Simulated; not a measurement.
The elements of this relaxed trial crystal are hidden behind letters.

```
lattice vectors (Å)
   3.1118    0.0000    0.0000
   0.0000    3.1118    0.0000
   0.0000    0.0000    7.6193
fractional positions
X 0.5000 0.5000 0.5000
Z 0.5000 0.5000 0.0000
Q 0.5000 0.5000 0.2322
Q 0.5000 0.5000 0.7678
Q 0.0000 0.0000 0.0000
```

Method: DFT PBE, scalar-relativistic, plane waves, PAW. Settings of the last relaxation (5-atom cell): 420 eV, 12×12×6 k points, Gaussian smearing of 0.10 eV, collinear spin.

| Item | Value |
| --- | --- |
| Space group | P4/mmm (No. 123) |
| Conventional cell | a = 3.112 Å, c = 7.619 Å |
| Volume per atom | 14.76 Å³ |
| Density | 5.23 g/cm³ |
| Formation energy | −1.59 eV/atom |
| Gap on the 12×12×6 mesh of the 5-atom cell | 0 eV (a metal) |
| Net moment per atom | 1.33 μB |

Energies are uncorrected and count from the elements' standard states at the same level.

Task: X is a lanthanide, Z is a p-block element of period 3 and Q is a p-block element of period 2. Which elements are they?

Result: X = Gd, Z = Al, Q = O, so the formula is GdAlO3. Density times volume gives a mean mass of 5.23 × 14.76/1.6605 = 46.5 u per atom, and this set has 46.4 u. Around Gd lie 2 O at 2.04 Å; Al is surrounded by 2 O at 1.77 Å and 4 O at 2.20 Å; around O on a site of symmetry 4mm lie 1 Al at 1.77 Å and 1 Gd at 2.04 Å; 1 more site not described. Other sets within the hints have nearly the same mass, so mass alone doesn't settle it; this one was computed.

Another magnetic order may lie lower. Symmetry constrained the relaxation, so the result can be a saddle point. Another cell of GdAlO3 relaxed alike, in Pm-3m, lies 1.58 eV/atom lower, so this cell isn't the stable form at this level.

Wall-clock times with 5 atoms in the input, where recorded: PBE single point, 12 s; PBE cell relaxation (3 runs), 8.8 s to 3 min each. They ran on one thread of Intel Xeon 6975P-C (Granite Rapids). Launch command: `dft run input.yaml --threads 1 --pin off --max-ram 2560MiB --backend cpu --events-out ev --progress --plain --runs-dir out`. This isn't a like-for-like benchmark. The hosts were shared, and the program was a development build.
